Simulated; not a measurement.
The runs began from a structure in Materials Project; this end point is another cell, not compared with measured phases.

One stationary structure of AlPt. Space group P1 (No. 1). Computed with PBEsol (plane waves to 420 eV, PAW, scalar-relativistic).

```cif
data_Al4Pt4
_chemical_formula_sum 'Al4 Pt4'
_space_group_name_H-M_alt 'P1'
_space_group_IT_number 1
_space_group_name_Hall 'P 1'
_cell_length_a 4.68422
_cell_length_b 4.93439
_cell_length_c 5.44393
_cell_angle_alpha 75.255
_cell_angle_beta 85.715
_cell_angle_gamma 88.726
loop_
_atom_site_label
_atom_site_type_symbol
_atom_site_symmetry_multiplicity
_atom_site_Wyckoff_symbol
_atom_site_fract_x
_atom_site_fract_y
_atom_site_fract_z
_atom_site_occupancy
Al1 Al 1 a 0.85395 0.88906 0.19440 1
Al2 Al 1 a 0.18949 0.57909 0.64490 1
Pt1 Pt 1 a 0.65764 0.37191 0.87019 1
Al3 Al 1 a 0.32292 0.17038 0.27549 1
Pt2 Pt 1 a 0.14293 0.05480 0.75862 1
Pt3 Pt 1 a 0.81598 0.33764 0.37284 1
Pt4 Pt 1 a 0.36630 0.70033 0.16521 1
Al4 Al 1 a 0.65081 0.89679 0.71835 1
```

```json
{
 "volume_per_atom": "15.17 Å³",
 "band_gap": "no gap (metallic)",
 "Density of states at the Fermi level": "about 0.29 states/eV/atom (0.05 eV Fermi–Dirac broadening, 10×10×9 k-mesh)",
 "shortest_distances": "Al–Pt 2.49 Å; Pt–Pt 2.71 Å; Al–Al 2.75 Å",
 "k-mesh": "10×10×9"
}
```

Band energies at high-symmetry points (eV from the Fermi level; labels of this space group; no spin-orbit coupling), from −5 eV up to 4.9 eV:

```tsv
point	energies
Γ	-4.95 -4.44 -4.26 -4.03 -3.56 -3.41 -3.36 -3.29 -2.81 -2.54 -2.31 -2.16 -1.85 -1.35 -0.99 -0.75 -0.01 0.51 2.37 3.10 3.88 4.21 4.55 4.79
X	-4.95 -4.71 -4.66 -4.44 -4.19 -3.84 -3.44 -3.35 -3.13 -3.10 -2.74 -2.59 -2.43 -1.72 -1.32 -0.93 0.18 0.59 1.07 2.13 2.38 2.99 4.35 4.74
Y	-4.89 -4.71 -4.33 -4.21 -3.88 -3.78 -3.63 -3.34 -3.28 -3.12 -2.83 -2.53 -2.36 -1.89 -1.34 -1.07 -0.42 0.40 0.60 1.09 2.19 2.61 3.15 3.82 4.43
Z	-4.84 -4.63 -4.42 -4.30 -3.82 -3.68 -3.65 -3.32 -3.03 -2.87 -2.66 -2.38 -2.23 -2.00 -1.47 -0.56 -0.48 0.27 1.66 2.50 2.82 3.27 4.33 4.53
R	-4.76 -4.65 -4.57 -4.34 -4.21 -4.10 -3.55 -3.46 -3.33 -2.92 -2.79 -2.36 -2.18 -1.96 -1.53 -1.25 -1.03 0.41 2.81 4.43
T	-4.86 -4.79 -4.45 -4.34 -4.17 -3.92 -3.67 -3.54 -3.45 -3.06 -2.77 -2.65 -2.51 -2.24 -1.96 -1.03 -0.02 0.99 1.50 2.00 3.05 3.97 4.54 4.63 4.88
U	-4.65 -4.60 -4.26 -4.09 -3.93 -3.78 -3.41 -3.22 -3.10 -2.79 -2.56 -2.39 -2.31 -1.87 -0.10 0.58 1.05 1.64 2.25 2.74 3.23 3.53 4.30
V	-4.91 -4.82 -4.70 -4.60 -4.16 -3.90 -3.70 -3.58 -3.37 -3.12 -2.83 -2.58 -2.51 -2.28 -2.09 -1.28 -1.08 0.23 1.29 1.78 2.17 3.13 4.11
```

No spin polarisation in the result.

It was reached from a disturbed copy of a P2₁3 (No. 198) cell (AFLOW prototype AB_cP8_198_a_a (B20, as in FeSi)), against which it lies +0.21 eV/atom.
